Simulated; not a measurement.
Cs$_{2}$MnF$_{6}$:
```cif
data_Cs2F6Mn
_chemical_formula_sum 'Cs2 Mn1 F6'
_space_group_name_H-M_alt 'P 1'
_space_group_IT_number 1
_cell_length_a 6.32382
_cell_length_b 6.32382
_cell_length_c 6.32382
_cell_angle_alpha 60.000
_cell_angle_beta 60.000
_cell_angle_gamma 60.000
loop_
_space_group_symop_operation_xyz
  'x, y, z'
loop_
_atom_site_label
_atom_site_type_symbol
_atom_site_fract_x
_atom_site_fract_y
_atom_site_fract_z
_atom_site_occupancy
Cs1 Cs 0.25000 0.25000 0.25000 1
Cs2 Cs 0.75000 0.75000 0.75000 1
Mn1 Mn 0.00000 0.00000 0.00000 1
F1 F 0.79729 0.20271 0.79729 1
F2 F 0.20271 0.79729 0.20271 1
F3 F 0.79729 0.20271 0.20271 1
F4 F 0.20271 0.79729 0.79729 1
F5 F 0.79729 0.79729 0.20271 1
F6 F 0.20271 0.20271 0.79729 1
```
The run started spin-polarised and ended ferromagnetic.

Relaxed with r²SCAN.

Task: Which orbitals make up the states near the band edges in DFT-r²SCAN with PAW potentials?

Result: Top 1 eV of the valence band: F 2p 74 %, Mn 3d 24 %. Bottom 1 eV of the conduction band: Mn 3d 73 %, F 2p 25 %. Projections are on Löwdin-orthogonalised atomic valence shells; empty p or d shells of many metals are not among them.

Task: Tabulate the density of states.

Result: States/eV per cell of 9 atoms, in 0.25 eV bins, energy from the valence-band maximum.

| E (eV) | total | F 2p | Cs 5p | Mn 3d |
|---|---|---|---|---|
| -5.66 | 0.00 | 0.00 | 0.00 | 0.00 |
| -5.41 | 1.99 | 0.50 | 1.27 | 0.22 |
| -5.16 | 10.39 | 2.05 | 7.56 | 0.73 |
| -4.91 | 18.26 | 2.50 | 15.11 | 0.54 |
| -4.66 | 15.76 | 1.67 | 13.54 | 0.38 |
| -4.41 | 1.60 | 0.07 | 1.49 | 0.03 |
| -4.16 | 10.20 | 5.45 | 0.75 | 3.69 |
| -3.91 | 18.67 | 12.86 | 1.49 | 3.46 |
| -3.66 | 6.96 | 2.45 | 2.16 | 2.25 |
| -3.41 | 0.18 | 0.04 | 0.06 | 0.07 |
| -3.16 | 2.78 | 2.21 | 0.13 | 0.40 |
| -2.91 | 18.54 | 16.50 | 0.99 | 0.70 |
| -2.66 | 14.42 | 12.28 | 1.37 | 0.53 |
| -2.41 | 0.26 | 0.17 | 0.06 | 0.03 |
| -2.16 | 0.00 | 0.00 | 0.00 | 0.00 |
| -1.91 | 0.00 | 0.00 | 0.00 | 0.00 |
| -1.66 | 20.55 | 20.06 | 0.22 | 0.01 |
| -1.41 | 21.88 | 20.77 | 0.80 | 0.02 |
| -1.16 | 17.56 | 17.03 | 0.44 | 0.02 |
| -0.91 | 12.00 | 11.85 | 0.11 | 0.00 |
| -0.66 | 0.00 | 0.00 | 0.00 | 0.00 |
| -0.41 | 0.00 | 0.00 | 0.00 | 0.00 |
| -0.16 | 11.37 | 5.49 | 0.11 | 5.57 |
| 0.09 | 0.63 | 0.32 | 0.02 | 0.29 |
| 0.34 | 0.00 | 0.00 | 0.00 | 0.00 |
| 0.59 | 0.00 | 0.00 | 0.00 | 0.00 |
| 0.84 | 0.00 | 0.00 | 0.00 | 0.00 |
| 1.09 | 0.00 | 0.00 | 0.00 | 0.00 |
| 1.34 | 0.00 | 0.00 | 0.00 | 0.00 |
| 1.59 | 0.00 | 0.00 | 0.00 | 0.00 |
| 1.84 | 0.00 | 0.00 | 0.00 | 0.00 |
| 2.09 | 0.00 | 0.00 | 0.00 | 0.00 |
| 2.34 | 0.00 | 0.00 | 0.00 | 0.00 |
| 2.59 | 0.00 | 0.00 | 0.00 | 0.00 |
| 2.84 | 0.00 | 0.00 | 0.00 | 0.00 |
| 3.09 | 0.00 | 0.00 | 0.00 | 0.00 |
| 3.34 | 0.00 | 0.00 | 0.00 | 0.00 |
| 3.59 | 0.27 | 0.10 | 0.00 | 0.16 |
| 3.84 | 19.73 | 4.91 | 0.01 | 14.39 |
| 4.09 | 0.00 | 0.00 | 0.00 | 0.00 |
| 4.34 | 0.00 | 0.00 | 0.00 | 0.00 |
| 4.59 | 0.00 | 0.00 | 0.00 | 0.00 |
| 4.84 | 0.00 | 0.00 | 0.00 | 0.00 |
| 5.09 | 3.06 | 0.89 | 0.00 | 2.01 |
| 5.34 | 4.94 | 1.49 | 0.00 | 3.25 |
| 5.59 | 0.00 | 0.00 | 0.00 | 0.00 |
| 5.84 | 0.00 | 0.00 | 0.00 | 0.00 |
| 6.09 | 0.00 | 0.00 | 0.00 | 0.00 |
| 6.34 | 0.00 | 0.00 | 0.00 | 0.00 |
| 6.59 | 0.00 | 0.00 | 0.00 | 0.00 |
| 6.84 | 0.00 | 0.00 | 0.00 | 0.00 |
| 7.09 | 0.00 | 0.00 | 0.00 | 0.00 |
| 7.34 | 0.00 | 0.00 | 0.00 | 0.00 |
| 7.59 | 0.00 | 0.00 | 0.00 | 0.00 |
| 7.84 | 0.15 | 0.00 | 0.00 | 0.00 |
| 8.09 | 0.36 | 0.01 | 0.00 | 0.00 |
| 8.34 | 0.58 | 0.01 | 0.01 | 0.00 |

Space group Fm-3m. The first step of the workflow began from a Materials Project structure, measured or hypothetical; the Crystallography Open Database copy checked does not list it. Its standing as an ambient phase is unchecked. The r²SCAN relaxation kept the symmetry of its start; its stability against distortions is not shown here. The final state is ferromagnetic, chosen from 3 collinear starts compared on coarse meshes (ties went to the first, and starts can fall back to one state), not a proven ground state. Other orbital occupations within this spin state were not tried. No Hubbard U is applied. Scalar-relativistic: spin–orbit coupling is off unless named, which matters more the heavier the elements.

Potentials: the later of the program's two PAW sets.
